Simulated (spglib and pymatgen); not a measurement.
Film: CaSi2, P-3m1 (No. 164), a = b = 3.8844 Å, c = 4.9177 Å, α = β = 90.00°, γ = 120.00°.

Substrate: Ge, Fd-3m, origin choice 1 (No. 227), a = b = c = 5.6749 Å, α = β = γ = 90.00°; face (001).

Q: How well do low-index faces of CaSi2 match Ge (001)? Give a small common cell within about 3 % in length and 1 % in angle.

A: Several could match; the one computed here: lattice matching after Zur and McGill, cells up to 250 Å², about 3 % in length and 1 % in angle, strain as put on the film; geometry alone, chemistry at the interface ignored.

```
film face  film meshes  substrate meshes  area (Å²)  side 1 (Å)  side 2 (Å)  angle (°)  strain 1 (%)  strain 2 (%)
---------  -----------  ----------------  ---------  ----------  ----------  ---------  ------------  ------------
(001)               15                12      193.2       11.35       17.95       71.6          -2.6          +0.8
(100)               11                13      209.3       12.69       16.54       85.6          +0.3          -0.8
(110)             none                 –          –           –           –          –             –             –
(012)                6                12      193.2       11.35       17.02       90.0          -2.6          +2.1
```

Ge: Structure: Materials Project mp-32, relaxed with DFT.

Coordinates from mp-8372 of the Materials Project (computed, not measured). By spglib and pymatgen, symprec 0.01 Å.
